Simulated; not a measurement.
SiRu$_{2}$ (P4/nmm), relaxed and computed with several functionals (plane waves, PAW).

```
functional  a (Å)  c (Å)  V (Å³/atom)  ΔH_f (eV/atom)  B₀ by P(V) fit (GPa)
----------  -----  -----  -----------  --------------  --------------------
PBEsol      3.712  5.914        13.58           -0.25                   256
r²SCAN      3.738  5.908        13.76           -0.24                   249
PBE         3.755  5.956        14.00           -0.23                   232
```

Constructed cells (a structure type filled with these elements, in neither database checked): SiRu2, P4/nmm (Ru on 2a, Ru on 2c, Si on 2c). All cells were relaxed under the symmetry of their starts (and spin orders); stability against distortions was not tested throughout. Named crystals with no word on spin ran without spin polarisation. Scalar-relativistic: spin–orbit coupling is off unless named, which matters more the heavier the elements.

Potentials: the earlier of the program's two PAW sets. The files were generated under PBE; for other functionals the program regenerates the frozen cores, and for LDA and PBEsol the local potential too.

The program is a plane-wave DFT code.

Formation energies count from the lowest solids of the elements computed at the same level, not from gases.
